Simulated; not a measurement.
MgTe:
Space group P6₃mc (No. 186); a = b = 4.506 Å, c = 14.689 Å, α = β = 90.00°, γ = 120.00°

```tsv
atom	site	symmetry	x	y	z
Mg	2a	3m.	0.0000	0.0000	0.0006
Mg	2b	3m.	0.3333	0.6667	0.2501
Te	2a	3m.	0.0000	0.0000	0.3127
Te	2b	3m.	0.3333	0.6667	0.0622
```

Relaxed with LDA.

Task: Decompose the optical modes at the zone centre into irreducible representations, and say which are infrared and Raman allowed.

Result: Point group 6mm: Γ_opt = 3A1 + 4B1 + 3E1 + 4E2. Infrared: A1, E1. Raman: A1, E1, E2.

Task: Assign frequencies (DFPT, LDA in a plane-wave PAW code; without the LO–TO term).

Result: E2 29, E2 30, E1 37, B1 81, B1 83, A1 117, E1 241, E2 242, A1 242, E2 244, E1 245, A1 271, B1 279, B1 282 cm⁻¹.

Subscripts of B labels follow the axes of the standard setting.

Space group P6_3mc. A made-up cell: these elements were put on the sites of a structure type; the Crystallography Open Database files this formula in space group No. 186, but the cells were not matched. Whether it is the stable phase at ambient conditions was not checked. Symmetry was held in the LDA relaxation; its stability against distortions is not shown here. Spin–orbit coupling is left out wherever it is not named.

Potentials: the later of the program's two PAW sets.
